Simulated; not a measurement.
**Ge₇Os and its competing phases**

Level of theory: DFT PBE, scalar-relativistic, plane waves, PAW. Settings: cutoff 420 eV, Γ-centred meshes spaced at most about 0.3 Å⁻¹, and about 0.25 Å⁻¹ or finer for metals (2π included), Gaussian smearing. No spin polarisation.

Energies over the elements count from the elements' standard structures at the same level, with no fitted energy shifts.

All energies are static (0 K, no zero-point motion). These runs have no spin–orbit coupling, which can matter for Os.

The competitors are the elements and 3 reference phases of this chemical system (from databases or known types: Ge2Os, Ge3Os2, GeOs), relaxed at the same level; other known phases may be missing.

The candidate was reached from: CuPt7 type (Fm-3m).

```
Ge Os
1.0
     0.00000    4.13942    4.13942
     4.13942    0.00000    4.13942
     4.13942    4.13942    0.00000
Ge Os
7 1
Direct
  0.50000 0.50000 0.50000
  0.50000 0.00000 0.00000
  0.50000 0.00000 0.50000
  0.00000 0.50000 0.50000
  0.00000 0.50000 0.00000
  0.50000 0.50000 0.00000
  0.00000 0.00000 0.50000
  0.00000 0.00000 0.00000
```

Question: Where does it stand against these competitors?

Answer: Not stable. Its formation energy is 0.498 eV/atom. The lowest competing mixture at this composition is this:

| phase | space group | source | share of atoms | ΔE_f (eV/atom) |
| --- | --- | --- | --- | --- |
| Ge | - | element | 0.6250 | -0.0032 |
| Ge2Os | C2/m (No. 12) | Materials Project | 0.3750 | -0.072 |

The lowest database cell of Ge (-0.0032) lies slightly below the reference, hence the non-zero entry.

The mixture lies at -0.029 eV/atom, and the candidate lies 0.53 eV/atom above it. The candidate matches no cell in the subsets of the Crystallography Open Database and the Materials Project at hand. The margin is far too high for a likely synthesis.
